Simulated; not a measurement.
A plane-wave DFT run (scalar-relativistic PAW potentials unless the input names others): input and command.

```yaml
crystal:
  lattice:
    - [0.0, 2.689610506, 2.689610506]
    - [2.689610506, 0.0, 2.689610506]
    - [2.689610506, 2.689610506, 0.0]
  atoms:
    - { symbol: Be, position: [0.5, 0.5, 0.5] }
    - { symbol: Be, position: [0.25, 0.25, 0.25] }
    - { symbol: Be, position: [0.75, 0.75, 0.75] }
    - { symbol: Os, position: [0.0, 0.0, 0.0] }
basis:
  ecutwfc: 420
kpoints:
  mp_grid: { grid: [14, 14, 14] }
hamiltonian:
  xc: pbe
scf:
  occupations: { method: gaussian, width: 0.1 }
  max_iter: "yes please"
output:
  forces: true
  eigenvalues: true
  stress: true
```

```bash
dft run input.yaml --threads 1 --pin off --max-ram 2560MiB --backend cpu --events-out ev --progress --plain --runs-dir out
```

**Question.** What will the program do with this input?

**Answer.** The program refuses it, because of a value of the wrong type (scf.max_iter: not typed → "yes please"). Without that key it is accepted.

Abridged log:
```
Error: YAML parse error: error: line 19 column 13: invalid u64
  --> <input>:19:13
   |
17 | scf:
18 |   occupations: { method: gaussian, width: 0.1 }
19 |   max_iter: "yes please"
   |             ^ invalid u64
20 | output:
21 |   forces: true
   |
```